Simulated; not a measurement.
According to PBEsol in a plane-wave PAW code, C in the trigonal phase (R-3m; Pearson symbol hR10) relaxes to a = 2.507 Å, c = 30.950 Å. C on 6c has 4 nearest neighbours from 1.54 Å (tetrahedral); C on 6c has 4 nearest neighbours from 1.54 Å (tetrahedral); C on 6c has 4 nearest neighbours from 1.54 Å (tetrahedral); C on 6c has 4 nearest neighbours from 1.54 Å (tetrahedral).

It is gapped at this level: 4.37 eV (indirect). HSE06 on the same cell gives 5.66 eV. Electrons at the band edge weigh 0.22, 0.88, 1.5 mₑ (principal values).

The bulk modulus is 4500 kbar. The relaxed-ion elastic constants in GPa are C11 = 1190, C12 = 108, C13 = 47.2, C14 = 10.0, C33 = 1260, C44 = 484. The elastic constants imply a Debye temperature near 2230 K. Perturbation theory gives ε∞ = 5.80 (xx = yy), 5.98 (zz).

The first step of the workflow began from a Materials Project structure, measured or hypothetical; the Crystallography Open Database files this formula in space group No. 166, but the cells were not matched. It is not the phase usual at ambient conditions (space group No. 194, 227). The cell was relaxed with PBEsol under the symmetry of its start; its stability against distortions is not shown here.

Potentials: the later of the program's two PAW sets.
